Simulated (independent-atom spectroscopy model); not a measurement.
**Cs₂NaScCl₆: ion backscattering**

Material: Cs₂NaScCl₆, density 2.993 g/cm³ (from a DFT-relaxed cell). Calculated for a thin film: kinematic factor at the mean atomic weight, Rutherford cross section in the laboratory frame with L'Ecuyer screening, area = atoms × cross section. Energy loss, isotope splitting and nuclear resonances are left out, resolution is ideal, and atoms about as light as the ion give no peak.

Conditions: 3 MeV ⁷Li ions, scattering angle 160°.

```
energy (keV)  assignment  relative intensity  kinematic factor  cross section (b/sr)
         882          Na                 1.7            0.2941                 0.138
        1378          Cl                26.9            0.4592                 0.368
        1629          Sc                 7.0            0.5430                 0.578
        2444          Cs               100.0            0.8147                  4.10
```

**Question.** How do the shares of the listed intensity compare with the atomic fractions?

**Answer.** Cs: 73.7 % of the intensity, 20.0 % of the atoms; Cl: 19.9 % of the intensity, 60.0 % of the atoms; Sc: 5.2 % of the intensity, 10.0 % of the atoms; Na: 1.2 % of the intensity, 10.0 % of the atoms. The Rutherford cross section grows roughly as Z².
